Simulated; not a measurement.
Input:

Rb$_{2}$ScAgCl$_{6}$ (space group Fm-3m)

```
CELL_PARAMETERS angstrom
      0.00000     5.11887     5.11887
      5.11887     0.00000     5.11887
      5.11887     5.11887     0.00000
ATOMIC_POSITIONS crystal
  Rb 0.75000 0.75000 0.75000
  Rb 0.25000 0.25000 0.25000
  Sc 0.00000 0.00000 0.00000
  Ag 0.50000 0.50000 0.50000
  Cl 0.75909 0.24091 0.24091
  Cl 0.24091 0.75909 0.75909
  Cl 0.24091 0.75909 0.24091
  Cl 0.75909 0.24091 0.75909
  Cl 0.24091 0.24091 0.75909
  Cl 0.75909 0.75909 0.24091
```

Equation-of-state scan: isotropic scaling of the cell above, V₀ being its volume. The atoms relax within the cell's symmetry.

The numbers are results of PBEsol (plane waves to 420 eV, PAW, scalar-relativistic), not measurements. k mesh 6×6×6 (Γ-centred), Fermi-Dirac smearing 0.05 eV. The energy includes the smearing's −TS. Compression counts positive. Rb2ScAgCl6 is run without spin polarisation. Rb2ScAgCl6 was relaxed with its symmetry unable to fall. This structure of Rb2ScAgCl6 comes from the Materials Project and wasn't matched to a measured cell, so whether it has been observed is unchecked. ΔE is measured from the relaxed starting cell.

The scan covers V/V₀ from 0.940 to 1.060 in 13 points.

**Question.** What is the fitted pressure derivative B₀′?

**Answer.** 5.6.

**Question.** What bulk modulus B₀ follows from a third-order Birch-Murnaghan fit?

**Answer.** 32.3 GPa.

(Under strain, the slope of the energy per volume gives the stress and its curvature an elastic modulus.)
